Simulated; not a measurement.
Cr$_{2}$HgO$_{4}$ (spinel, Fd-3m) at seven volumes, DFT-PBEsol with PAW potentials, shape and atoms relaxed at each. One row is withheld.

| V (Å³/atom) | P (GPa) |
|---|---|
| 10.502 | 20.87 |
| 10.848 | 12.70 |
| 11.194 | 5.80 |
| 11.540 | -0.01 |
| 11.887 | -4.90 |
| 12.233 | -9.02 |
| 12.579 | ? |

Question: Fit the shown pressures and predict the withheld one.

Answer: P = (3/2)B₀(x^(7/2) − x^(5/2))[1 + (3/4)(B′ − 4)(x − 1)] with x = (V₀/V)^(2/3). Least squares on the six rows gives V₀ = 11.540 Å³/atom, B₀ = 177 GPa, B′ = 4.70. At V = 12.579, x = 0.9441 and P = -12.47 GPa. The run itself gave -12.49 GPa.

The first step of the workflow began from a Materials Project structure, measured or hypothetical; the Crystallography Open Database files this formula in space group No. 227, but the cells were not matched. Its standing as an ambient phase is unchecked. Symmetry was held in the PBEsol relaxation; whether a distortion lowers the energy is not shown. Spin order of the final state: ferromagnetic, chosen from 2 collinear starts compared on coarse meshes (ties went to the first, and starts can fall back to one state), not a proven ground state. No Hubbard U is applied. Scalar-relativistic: spin–orbit coupling is off unless named, which matters more the heavier the elements.

Potentials: the later of the program's two PAW sets.
